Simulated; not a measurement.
Input:

Input:
```yaml
crystal:
  lattice:
    - [8.5089329825, 0.0, 0.0]
    - [-4.2544664912, 7.3689521219, 0.0]
    - [0.0, 0.0, 6.1881776689]
  atoms:
    - { symbol: Sc, position: [0.3333333333, 0.6666666667, 0.0] }
    - { symbol: Sc, position: [0.6666666667, 0.3333333333, 0.0] }
    - { symbol: Sc, position: [0.6666666667, 0.3333333333, 0.5] }
    - { symbol: Sc, position: [0.3333333333, 0.6666666667, 0.5] }
    - { symbol: Sc, position: [0.2360732365, 0.0, 0.25] }
    - { symbol: Sc, position: [0.7639267635, 0.0, 0.75] }
    - { symbol: Sc, position: [0.2360732365, 0.2360732365, 0.75] }
    - { symbol: Sc, position: [0.7639267635, 0.7639267635, 0.25] }
    - { symbol: Sc, position: [0.0, 0.2360732365, 0.25] }
    - { symbol: Sc, position: [0.0, 0.7639267635, 0.75] }
    - { symbol: Pb, position: [0.6072527688, 0.0, 0.25] }
    - { symbol: Pb, position: [0.3927472312, 0.0, 0.75] }
    - { symbol: Pb, position: [0.6072527688, 0.6072527688, 0.75] }
    - { symbol: Pb, position: [0.3927472312, 0.3927472312, 0.25] }
    - { symbol: Pb, position: [0.0, 0.6072527688, 0.25] }
    - { symbol: Pb, position: [0.0, 0.3927472312, 0.75] }
kpoints:
  mp_grid: { grid: [6, 6, 7] }
  band_path:
    path:
      - [[0.0, 0.0, 0.0], [0.5, 0.0, 0.0], [0.3333333333, 0.3333333333, 0.0], [0.0, 0.0, 0.0], [0.0, 0.0, 0.5], [0.5, 0.0, 0.5], [0.3333333333, 0.3333333333, 0.5], [0.0, 0.0, 0.5]]  # Γ-M-K-Γ-A-L-H-A
      - [[0.5, 0.0, 0.5], [0.5, 0.0, 0.0]]  # L-M
      - [[0.3333333333, 0.3333333333, 0.5], [0.3333333333, 0.3333333333, 0.0]]  # H-K
    npoints: 7
hamiltonian:
  xc: r2scan
  pseudopotentials: { kind: paw }
scf:
  n_extra_bands: 32
  convergence: { dr2_threshold: 0.0000000001 }
  occupations: { method: gaussian, width: 0.1 }
checkpoint: { write: metal.run }
output:
  forces: true
  stress: true
  eigenvalues: true
  cutoff_correction: 700 eV
  dos:
    e_range: [-15.0, 12.0]
    de: 0.05
    nscf_kmesh: { grid: [9, 9, 10] }
    projected: { site_lists: { cell: [Pb, Sc] } }
```

Output (shortened):

```
Pseudopotential: Sc, paw, valence charge 11
Pseudopotential: Pb, paw, valence charge 14
Functional definition: r2SCAN
Crystal: 16 atoms, lattice volume = 388.011 Å³
Basis set: ecut = 500 eV, 9827 PW (Γ), exchange–correlation on 256×256×192 points (64 copies of the dense FFT grid, shifted against one another)
Bands: 129, of which v1, the nominal top of the filled ones, is band 97 counted from 1 (96 counted from 0)
Symmetry: 24 space group operations
Space group: P63/mcm (ITA 193), of the structure as read, at distance tolerance 7.3e-5 Å
k-points: 28 of 252
SCF iter   1: F=—  HF=-92940.640823 eV  |F-HF|=—  |Δ(HF+E_count)|=         —  Δρ=1.19e-2  dr2=7.90e-1  dr2_τ=1.33e-1  ethr=1.77e-3  ⟨swp⟩=6.0  Hψ=14075  notcnv=0
preconditioner: auto → Kerker (q_TF=auto, 2.431 Å⁻¹)
SCF iter   2: F=—  HF=-92940.820085 eV  |F-HF|=—  |Δ(HF+E_count)|=   1.79e-1  Δρ=4.97e-3  dr2=1.62e-1  dr2_τ=4.74e-3  ethr=4.07e-4  ⟨swp⟩=2.7  Hψ=5361  notcnv=0  defer=580
SCF iter   3: F=—  HF=-92940.794179 eV  |F-HF|=—  |Δ(HF+E_count)|=   2.59e-2  Δρ=1.37e-3  dr2=9.10e-3  dr2_τ=7.46e-4  ethr=8.37e-5  ⟨swp⟩=2.4  Hψ=4845  notcnv=0  defer=580
SCF iter   4: F=—  HF=-92940.797071 eV  |F-HF|=—  |Δ(HF+E_count)|=   2.89e-3  Δρ=6.62e-4  dr2=4.16e-3  dr2_τ=1.54e-4  ethr=4.69e-6  ⟨swp⟩=2.5  Hψ=4918  notcnv=0  defer=580
SCF iter   5: F=—  HF=-92940.796990 eV  |F-HF|=—  |Δ(HF+E_count)|=   8.13e-5  Δρ=2.32e-4  dr2=2.65e-4  dr2_τ=5.87e-6  ethr=2.15e-6  ⟨swp⟩=2.0  Hψ=3504  notcnv=0  defer=580
SCF iter   6: F=—  HF=-92940.797129 eV  |F-HF|=—  |Δ(HF+E_count)|=   1.39e-4  Δρ=5.73e-5  dr2=2.96e-5  dr2_τ=1.51e-6  ethr=1.37e-7  ⟨swp⟩=3.0  Hψ=6214  notcnv=0  defer=580
SCF iter   7: F=—  HF=-92940.797125 eV  |F-HF|=—  |Δ(HF+E_count)|=   3.32e-6  Δρ=2.38e-5  dr2=8.39e-6  dr2_τ=9.78e-8  ethr=1.53e-8  ⟨swp⟩=2.0  Hψ=3790  notcnv=0  defer=580
SCF iter   8: F=—  HF=-92940.797448 eV  |F-HF|=—  |Δ(HF+E_count)|=   3.23e-4  Δρ=8.02e-6  dr2=1.21e-6  dr2_τ=1.47e-8  ethr=4.33e-9  ⟨swp⟩=2.0  Hψ=4381  notcnv=0  defer=580
SCF iter  12: F=-92940.797448 eV  HF=-92940.797448 eV  |F-HF|=0.00e0  |Δ(HF+E_count)|=  2.76e-10  Δρ=6.25e-8  dr2=2.12e-11  dr2_τ=5.84e-13  ethr=1.00e-12  ⟨swp⟩=12.6  Hψ=17498  notcnv=0
SCF 1 converged in 12 iterations: F = -92940.797448 eV  dr2 = 2.12e-11
NSCF: frozen V_eff on 66 k-points
NSCF: frozen V_eff on 72 k-points
SCF converged after 12 iterations
Free energy (F): -92940.797448 eV
Harris-Foulkes:  -92940.797448 eV  (|F-HF|=0.00e0)
Internal energy: -92940.749071 eV  (E = F + TS)
E sigma→0 (E₀):  -92940.773260 eV
Entropy (-TS):   -0.048377 eV (-3.024 meV/atom)
Estimated correction to a cutoff of 700 eV: -0.026306 eV
Fermi energy:    11.401221 eV
--- Per-component energies (eV) ---
  E_band       = -1848.557670
  E_kinetic    = 4370.830978
  E_local      = -14234.845875  (includes V_loc(G=0)·N_el)
  E_nonlocal   = 2915.747836
  E_hartree    = 5283.368475
  E_xc         = -2252.132905
  E_vxc        = -2292.207552  (∫ρ·V_xc dr)
  E_paw        = -72275.519325  (= ΣΔE_a)
  E_vpaw       = -3333.252958  (= ΣTr[D̂ρ^β])
  E_aug_tail   = 0.000164  (compensation charges beyond the density's cutoff)
  E_vtau       = 158.432467  (kinetic-family band-sum trace: ∫τ·v_τ [+ j·A + Jᵃ·Aᵃ] dr)
  E_ewald      = -16751.606514
  E_core_change = 3.408096  (= ΣΔE_core)
  E_smearing   = -0.048377  (= −TS)
  E_closure    = 0.000000  (closes the sum)
  Σ components = -92940.797448   (vs F -92940.797448, Δ=0.00e0)
  [band-id]    e_kinetic+e_local+e_nonlocal+2·e_hartree+e_vxc+e_vpaw+e_augmentation_tail+e_vtau = -1848.557990   (vs E_band -1848.557670, Δ=-3.20e-4)
--- Forces (eV/Å), atoms counted from 1 ---
  atom   1  Sc     0.00000000     0.00000000     0.00000000
  atom   2  Sc     0.00000000     0.00000000     0.00000000
  atom   3  Sc     0.00000000     0.00000000     0.00000000
  atom   4  Sc     0.00000000     0.00000000     0.00000000
  atom   5  Sc    -0.00000250     0.00000000     0.00000000
  atom   6  Sc     0.00000250     0.00000000     0.00000000
  atom   7  Sc    -0.00000125    -0.00000217     0.00000000
  atom   8  Sc     0.00000125     0.00000217     0.00000000
  atom   9  Sc     0.00000125    -0.00000217     0.00000000
  atom  10  Sc    -0.00000125     0.00000217     0.00000000
  atom  11  Pb    -0.00000626     0.00000000     0.00000000
  atom  12  Pb     0.00000626     0.00000000     0.00000000
  atom  13  Pb    -0.00000313    -0.00000542     0.00000000
  atom  14  Pb     0.00000313     0.00000542     0.00000000
  atom  15  Pb     0.00000313    -0.00000542     0.00000000
  atom  16  Pb    -0.00000313     0.00000542     0.00000000
  max |Σ_I F_I| component: 7.81e-18 eV/Å
--- Stress (GPa, compression-positive) ---
        0.000025       0.000000       0.000000
        0.000000       0.000025       0.000000
        0.000000       0.000000      -0.000081
  P = ⅓ Tr σ =  0.0000 GPa ( 0.000 kbar)
--- Band table (eV; the first three rows and the last of 28) ---
  k-point 0: bands = ["-40.8476", "-40.8393", "-40.8387", "-40.8387", "-40.8346", "-40.8346", "-40.6757", "-40.6756", "-40.6374", "-40.6374", "-18.5157", "-18.5153", "-18.5153", "-18.5112", "-18.5020", "-18.5010", "-18.5010", "-18.4980", "-18.4880", …
  k-point 1: bands = ["-40.8472", "-40.8397", "-40.8385", "-40.8385", "-40.8348", "-40.8348", "-40.6738", "-40.6737", "-40.6393", "-40.6393", "-18.5189", "-18.5189", "-18.5152", "-18.5043", "-18.5043", "-18.5020", "-18.5005", "-18.4860", "-18.4815", …
  k-point 2: bands = ["-40.8461", "-40.8408", "-40.8379", "-40.8379", "-40.8354", "-40.8354", "-40.6685", "-40.6685", "-40.6446", "-40.6446", "-18.5233", "-18.5233", "-18.5118", "-18.5118", "-18.5103", "-18.5020", "-18.4856", "-18.4736", "-18.4692", …
  k-point 27: bands = ["-40.8442", "-40.8424", "-40.8372", "-40.8372", "-40.8363", "-40.8363", "-40.6608", "-40.6608", "-40.6523", "-40.6523", "-18.5184", "-18.5184", "-18.5149", "-18.5149", "-18.5062", "-18.5040", "-18.4773", "-18.4742", "-18.4666", …
```

Cost: very roughly 14 core-minutes on shared cores.

Space group P6_3/mcm. The workflow started from a Materials Project entry (that database holds measured and hypothetical structures alike); the Crystallography Open Database files this formula in space group No. 193, but the cells were not matched. Its standing as an ambient phase is unchecked. Symmetry was held in the r²SCAN relaxation; its stability against distortions is not shown here. The run is not spin-polarised. Spin–orbit coupling is left out wherever it is not named.

Potentials: the later of the program's two PAW sets.

The program is a plane-wave DFT code.
